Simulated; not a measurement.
RbF:
```yaml
crystal:
  lattice:
    - [0.00000, 2.87168, 2.87168]
    - [2.87168, 0.00000, 2.87168]
    - [2.87168, 2.87168, 0.00000]
  atoms:
    - { symbol: Rb, position: [0.00000, 0.00000, 0.00000] }
    - { symbol: F, position: [0.50000, 0.50000, 0.50000] }
```

Relaxed with PBE. Special points in fractions of this cell's reciprocal vectors: Γ (0.000, 0.000, 0.000); X (0.500, 0.000, 0.500); U (0.625, 0.250, 0.625); K (0.375, 0.375, 0.750); L (0.500, 0.500, 0.500); W (0.500, 0.250, 0.750).

### Question
List the band energies nearest the valence-band maximum at these points for plane-wave PAW PBE.

### Answer
In eV from the valence-band maximum; about four levels below and three above (degenerate sets whole), none deeper than 8.9 eV; points with the same levels are listed once.

```tsv
k	below	above
Γ	-7.08 -7.08 -7.08 -0.04 -0.04 -0.04	5.51 9.84 9.84 9.84
X	-7.36 -7.36 -0.01 -0.01 0.00	7.36 9.12 11.05
U	-7.28 -0.25 -0.17 -0.02	8.11 9.96 10.01
L	-7.13 -7.13 -0.64 -0.36 -0.36	7.98 10.22 11.18 11.18
W	-7.23 -0.38 -0.03 -0.03	8.93 8.93 10.18
```

Space group Fm-3m (rock salt). The cell was relaxed with PBE under the symmetry of its start; phonons on a q-mesh show no instability. Spin–orbit coupling is left out wherever it is not named.

Potentials: the later of the program's two PAW sets.
